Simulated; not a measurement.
Phonons of a relaxed structure of K by density-functional perturbation theory (low response-accuracy setting, no LO–TO term) at Γ and zone-boundary points with q components 0 or ½ of the primitive reciprocal vectors. All values below come from PBEsol (plane waves to 420 eV, PAW, scalar-relativistic). Γ-centred k-mesh 12×12×12, Fermi–Dirac smearing 0.05 eV. The values are rounded to 5 cm⁻¹; in metals and narrow-gap cells they move by 10 % and more with mesh and smearing.

```
CELL_PARAMETERS angstrom
      0.00000     3.28763     3.28763
      3.28763     0.00000     3.28763
      3.28763     3.28763     0.00000
ATOMIC_POSITIONS crystal
  K  0.00000 0.00000 0.00000
```

Space group Fm-3m (No. 225), fcc (Cu type).

Task: Is this structure dynamically stable at those wavevectors?

Result: No instability shows at these points (nothing beyond 15i cm⁻¹, the threshold used here). Other wavevectors were not sampled, so this does not prove stability.

Task: Give the phonon wavenumbers.

Result: 
```tsv
q	wavenumbers (cm⁻¹; i marks imaginary)
Γ	0 (×3)
L (½, 0, 0)	30 (×2), 80
X (½, ½, 0)	55 (×2), 80
```

No spin polarisation in the result.

The relaxed structure has the type that K is known to take under pressure; here it was relaxed at zero pressure, from a generated start.
